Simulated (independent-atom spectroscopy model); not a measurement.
Line intensities are computed for a thin foil, without absorption or detector efficiency. Only a fixed set of main lines is modelled (Kα, Kβ; from Sc Lℓ, Lη, Lα, Lβ1-4,6,15, Lγ1-3; from Gd Mα and Mβ, which are rough), and Siegbahn partners within 80 eV are merged at their weighted mean. Lines under 0.5 % are left out. Conditions: 200 keV beam, spectrum up to 10 keV.

**Question.** Every element of the compound shows at least one peak. Which elements are present, and in what ratio?

```csv
energy (keV),relative intensity
0.392,63.7
1.582,4.0
1.649,1.5
1.806,100.0
1.872,42.9
1.902,0.59
1.902,2.0
1.943,5.9
1.996,0.58
2.166,51.9
2.196,0.75
2.257,18.6
2.329,4.2
2.367,1.3
2.664,0.64
```

In this model the signal per atom, relative to the largest, is 0.409 for the peak at 0.392, 0.963 for the peak at 1.806, 1.00 for the peak at 2.166.

**Answer.** Sr₂NbN₃. Assignments: 0.392 N Kα1,2, 1.582 Sr Lℓ, 1.649 Sr Lη, 1.806 Sr Lα1,2, 1.872 Sr Lβ1, 1.902 Sr Lβ6, 1.902 Nb Lℓ, 1.943 Sr Lβ3,4, 1.996 Nb Lη, 2.166 Nb Lα1,2, 2.196 Sr Lγ2,3, 2.257 Nb Lβ1, 2.329 Nb Lβ3,4, 2.367 Nb Lβ2,15, 2.664 Nb Lγ2,3. Intensity over signal per atom gives N 63.7/0.409 ≈ 160, Sr 100.0/0.963 ≈ 100, Nb 51.9/1.00 ≈ 52, in the ratio 3 : 2 : 1.
